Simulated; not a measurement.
LiF in space group P6_3/mmc (No. 194; Li on 2d, F on 2c) at seven volumes, the unnamed program at the PBE level (PAW), shape and atoms relaxed at each. One row is withheld.

```
V (Å³/atom)  P (GPa)  gap on the k-mesh (eV)
-----------  -------  ----------------------
8.944           6.41                    8.03
9.239           3.94                    7.86
9.533           1.82                    7.69
9.828           0.01                    7.54
10.123         -1.55                    7.39
10.418         -2.89                    7.25
10.713             ?                       ?
```

Problem. Fit the shown pressures and predict the withheld one.

Solution. Third-order Birch–Murnaghan: P = (3/2)B₀(x^(7/2) − x^(5/2))[1 + (3/4)(B′ − 4)(x − 1)] with x = (V₀/V)^(2/3). Least squares on the six rows gives V₀ = 9.829 Å³/atom, B₀ = 55.96 GPa, B′ = 4.09. At V = 10.713, x = 0.9442 and P = -4.04 GPa. The run itself gave -4.03 GPa.

Problem. Do the same for the gap.

Solution. A parabola in y = ln(V/V₀) gives E_g = 7.54 + (-5.0)y + (2)y² eV; at y = 0.0861 that is 7.12 eV. The run gave 7.11 eV.

The start of the workflow was typed in or built on a structure type; neither database checked (COD, Materials Project) lists it. It is not the phase usual at ambient conditions (space group No. 225). Symmetry was held in the PBE relaxation; whether a distortion lowers the energy is not shown.

Potentials: the later of the program's two PAW sets.
